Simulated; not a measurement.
AcP, relaxed from a CuPt-type start to space group Fm-3m (read at 0.02 Å)

Method: LDA, scalar-relativistic; no spin polarisation; PAW, 600 eV, 8×8×8 k-mesh, Gaussian smearing of 0.05 eV; PAW files: the program's generated set soft_2.

```
CELL_PARAMETERS angstrom
2.18743 1.26291 3.56785
-2.18743 1.26291 3.56785
0.00000 -2.52583 3.56785
ATOMIC_POSITIONS crystal
Ac 0.50000 0.50000 0.50000
P 0.00000 0.00000 0.00000
```

The cell came from substitution into a structure type; whether the compound takes it is for experiment to say.

Problem. Which orbitals carry the states at the Fermi level, and how many states are there?

Solution. The filled and empty bands only just touch, so this is a zero-gap or semimetallic case rather than a good metal. Within 0.1 eV of it: P 3p 67 %, Ac 5f 16 %, Ac 6d 14 % (shares among the projected shells). The Fermi level sits on a steep edge: the density of states is 0.3, 0.0 and 0.0 states/eV per cell at −0.1, 0 and +0.1 eV.

Density of states (tetrahedra, averaged over 0.4 eV; states/eV per cell of 2 atoms; energy in eV from the Fermi level):

```csv
E (eV),DOS
-3.25,0.08
-2.85,0.61
-2.45,1.42
-2.05,1.46
-1.65,1.34
-1.25,3.26
-0.85,4.39
-0.45,2.19
-0.05,0.26
0.35,0.16
0.75,0.38
1.15,0.57
1.55,0.81
1.95,1.09
2.35,1.22
2.75,1.19
3.15,1.15
```

Formal charges Ac³⁺, P³⁻ balance and leave closed shells on every ion, yet the run finds no gap: the anions' valence bands overlap the cations' empty bands. Semilocal functionals make gaps too small, by up to about 1 eV in such compounds, so the real crystal may have a narrow gap or be a semimetal.

These numbers lack spin–orbit coupling.

Time and hardware: the LDA single point behind this (2 atoms in its input) needed 12 s (wall time) on 4 threads (processor not recorded). The program was a development build.
